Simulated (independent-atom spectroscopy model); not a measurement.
# Tb₅Ge₃: ion backscattering

Material: Tb₅Ge₃, density 8.471 g/cm³ (from a cell in the Crystallography Open Database). Simulated ion backscattering from a thin film (Rutherford cross sections with L'Ecuyer screening, mean atomic weights, no energy loss or resonances); ideal resolution, and atoms about as light as the ion give no peak.

Conditions: 0.1 MeV ¹H ions, scattering angle 160°.

| energy (keV) | assignment | relative intensity | kinematic factor | cross section (b/sr) |
| --- | --- | --- | --- | --- |
| 94.8 | Ge | 15.8 | 0.9476 | 134 |
| 97.6 | Tb | 100.0 | 0.9757 | 507 |

Q: How do the shares of the listed intensity compare with the atomic fractions?

A: Tb: 86.3 % of the intensity, 62.5 % of the atoms; Ge: 13.7 % of the intensity, 37.5 % of the atoms. The Rutherford cross section grows roughly as Z².
